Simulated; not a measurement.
## ZrSi2-type RaGe2

The computed numbers are results of PBE, scalar-relativistic (no spin polarisation) in a plane-wave PAW code at 600 eV, Γ-centred 8×8×8 mesh, 0.05 eV Gaussian smearing. The datasets are the program's generated set soft_2.

```xyz
6
Lattice="2.0633 -11.2224 0.0000 2.0633 11.2224 0.0000 0.0000 0.0000 4.0496" Properties=species:S:1:pos:R:3 pbc="T T T"
Ra    2.0633   -2.6072    1.0124
Ra    2.0633    2.6072    3.0372
Ge    2.0633  -10.5134    1.0124
Ge    2.0633   10.5134    3.0372
Ge    2.0633    5.6068    1.0124
Ge    2.0633   -5.6068    3.0372
```

The structure was built from a prototype; whether the compound forms in it isn't claimed.

The cell above was scaled in volume, and shape and atoms were relaxed at each volume within its symmetry. Energies are counted from the cell above.

Cell and atoms are those of this level's equilibrium.

| V (Å³/atom) | ΔE (meV/atom) | P from the stress (GPa) |
| --- | --- | --- |
| 29.537 | 10.91 | 2.16 |
| 30.006 | 5.57 | 1.51 |
| 30.631 | 1.31 | 0.72 |
| 31.256 | 0.00 | -0.01 |
| 31.881 | 1.34 | -0.66 |
| 32.506 | 5.05 | -1.24 |
| 33.444 | 14.41 | -1.94 |
| 34.382 | 27.74 | -2.61 |

Task: Do the energies and the pressures agree? Compare −ΔE/ΔV between neighbouring points (1 meV/Å³ = 0.1602 GPa) with the mean of their pressures.

Result: 
```csv
interval (Å³/atom),−ΔE/ΔV (GPa),mean P (GPa)
29.54 to 30.01,1.8,1.8
30.01 to 30.63,1.1,1.1
30.63 to 31.26,0.3,0.4
31.26 to 31.88,-0.3,-0.3
31.88 to 32.51,-1.0,-1.0
32.51 to 33.44,-1.6,-1.6
33.44 to 34.38,-2.3,-2.3
```
They differ by 0.02 GPa at most.

Task: What do the two routes give for V0, B0 and B0′?

Result: A third-order Birch–Murnaghan fit of the energies: V0 = 31.24 Å³/atom, B0 = 34 GPa, B0′ = 4.8. A polynomial of P in ln V, with B = −dP/d ln V at P = 0: V0 = 31.25 Å³/atom, B0 = 34 GPa, B0′ = 4.6.

B0·V0 = 33.8 GPa × 31.24 Å³ = 6.60 eV/atom sets the scale: near the minimum ΔE ≈ ½ B0 V0 x², with x = V/V0 − 1, and a pressure of 0.3 GPa squeezes the volume by about 1 %. At the ends of the curve: x = −5.4 % predicts 9.8 meV/atom and the run gives 10.9; x = +10.1 % predicts 33.4 meV/atom and the run gives 27.7. Compression costs more and expansion less than the parabola says, since the crystal stiffens as it shrinks; B0′ measures that.

For elements this heavy, spin–orbit coupling would shift levels and gaps; it isn't included here. The run is a metal.

Wall-clock times with 6 atoms in the input, where recorded: PBE fixed-volume relaxation (7 runs), 2.1 to 4.7 min each; PBE single point, 3.4 min. They ran on 4 threads (processor not recorded). This isn't a like-for-like benchmark. The program was a development build.
